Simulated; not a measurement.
BeO:
```
BeO
1.0
    2.68569     0.00000     0.00000
   -1.34285     2.32588     0.00000
    0.00000     0.00000     4.35942
Be O
2 2
Direct
  0.66667   0.33333   0.00007
  0.33333   0.66667   0.50007
  0.66667   0.33333   0.37793
  0.33333   0.66667   0.87793
```

Relaxed with HSE06. Special points in fractions of this cell's reciprocal vectors: Γ (0.000, 0.000, 0.000); M (0.500, 0.000, 0.000); K (0.333, 0.333, 0.000); A (0.000, 0.000, 0.500); L (0.500, 0.000, 0.500); H (0.333, 0.333, 0.500).

List the band energies nearest the valence-band maximum at these points for HSE06 in a plane-wave PAW code.

In eV from the valence-band maximum; about four levels below and three above (degenerate sets whole), none deeper than 8.9 eV; points with the same levels are listed once.

```tsv
k	below	above
Γ	-1.12 -1.12 -0.05 -0.05 0.00	9.64 13.80 16.56 16.56
M	-3.70 -2.90 -2.11 -1.03	11.74 12.22 15.66
K	-3.98 -3.98 -3.16 -2.64 -2.64	10.96 15.10 16.88 16.88
A	-0.60 -0.60 -0.60 -0.60	12.01 12.01 16.95 16.95
L	-2.05 -2.05 -1.89 -1.89	10.97 10.97 16.86 16.86
H	-4.80 -4.80 -1.40 -1.40	13.73 13.73 14.25 14.25
```

Space group P6_3mc (wurtzite). The HSE06 relaxation kept the symmetry of its start. The hybrid was solved on a coarse mesh, the path and, where they were found, the r²SCAN edge points; its band edges are the extreme levels among these.

Potentials: the later of the program's two PAW sets.
